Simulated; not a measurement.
ZnSe:
```
ZnSe
1.0
    6.85992     0.00000     0.00000
    0.00000     6.85992     0.00000
    0.00000     0.00000     4.00212
Zn Se
4 4
Direct
  0.32590   0.67410   0.00000
  0.67410   0.32590   0.00000
  0.82590   0.82590   0.50000
  0.17410   0.17410   0.50000
  0.31386   0.31386   0.00000
  0.68614   0.68614   0.00000
  0.18614   0.81386   0.50000
  0.81386   0.18614   0.50000
```

Relaxed with PBEsol. Special points in fractions of this cell's reciprocal vectors: Γ (0.000, 0.000, 0.000); X (0.000, 0.500, 0.000); M (0.500, 0.500, 0.000); Z (0.000, 0.000, 0.500); R (0.000, 0.500, 0.500); A (0.500, 0.500, 0.500).

Q: List the band energies nearest the valence-band maximum at these points for the unnamed program at the PBEsol level (PAW).

A: In eV from the valence-band maximum; about four levels below and three above (degenerate sets whole), none deeper than 8.9 eV; points with the same levels are listed once.

| k | below | above |
|---|---|---|
| Γ | -0.22 -0.03 0.00 0.00 | 1.38 2.83 2.86 2.86 |
| X | -0.59 -0.59 -0.48 -0.48 | 2.94 2.94 3.32 3.32 |
| M | -1.05 -1.05 -0.95 -0.95 | 3.20 3.20 3.81 3.81 |
| Z | -1.72 -1.72 -1.56 -1.56 | 3.96 3.96 4.87 4.87 |
| R | -1.57 -1.57 -0.93 -0.93 | 3.28 3.28 3.88 3.88 |
| A | -1.35 -1.35 -1.20 -1.20 | 2.45 2.45 3.65 3.65 |

Space group P4_2/mnm. The start of the workflow was typed in or built on a structure type; neither database checked (COD, Materials Project) lists it. It is not the phase usual at ambient conditions (space group No. 216). Symmetry was held in the PBEsol relaxation; its stability against distortions is not shown here. Scalar-relativistic: spin–orbit coupling is off unless named, which matters more the heavier the elements.

Potentials: the earlier of the program's two PAW sets. The files were generated under PBE; for other functionals the program regenerates the frozen cores, and for LDA and PBEsol the local potential too.
